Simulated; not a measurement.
## SnPb₂O₃ and its competing phases

All numbers below come from DFT PBE, scalar-relativistic, plane waves, PAW. Settings: cutoff 420 eV, Γ-centred meshes spaced at most about 0.3 Å⁻¹ (2π included), Gaussian smearing. No spin polarisation.

The zero of energy is the elements' standard structures at the same level (O₂ as a molecule); no fitted shifts are applied. The references include grey tin.

These are static total energies at zero pressure. No dispersion correction is applied, so the spacing and binding between layers, chains or molecules are poorly described (SnPb2O3 P4/nmm, SnO P4/nmm). These runs have no spin–orbit coupling, which can matter for Pb.

The competitors are the elements and 14 reference phases of this chemical system (from databases or known types, among them Pb2O, Pb2O3, Pb3O4, PbO, PbO2, Sn2O, Sn3O, Sn3O4), relaxed at the same level; other known phases may be missing.

The candidate was reached from: Pb/Sn ordered on a cell of PbO.

```
Sn Pb O
1.0
     3.98539    0.00000    0.00000
     0.00000    3.98539    0.00000
     0.00000    0.00000   16.39074
Sn Pb O
2 4 6
Direct
  0.50000 0.00000 0.91636
  0.00000 0.50000 0.08364
  0.50000 0.00000 0.22628
  0.50000 0.00000 0.57425
  0.00000 0.50000 0.42575
  0.00000 0.50000 0.77372
  0.50000 0.50000 0.84831
  0.50000 0.50000 0.15169
  0.50000 0.50000 0.50000
  0.00000 0.00000 0.84831
  0.00000 0.00000 0.15169
  0.00000 0.00000 0.50000
```

Problem. Where does it stand against these competitors?

Solution. Not stable. Its formation energy is -1.143 eV/atom. The lowest competing mixture at this composition is this:

| phase | space group | source | share of atoms | ΔE_f (eV/atom) |
| --- | --- | --- | --- | --- |
| Pb | - | element | 0.1111 | -0.0066 |
| SnO | P4/nmm (No. 129) | COD | 0.1111 | -1.261 |
| SnPb2O4 | P4_2/mbc (No. 135) | Materials Project | 0.7778 | -1.355 |

The lowest database cell of Pb (-0.0066) lies slightly below the reference, hence the non-zero entry.

The mixture lies at -1.195 eV/atom, and the candidate lies 52 meV/atom above it. The candidate matches no cell in the subsets of the Crystallography Open Database and the Materials Project at hand. It is metastable at best. Whether it is a true minimum wasn't tested by phonons.
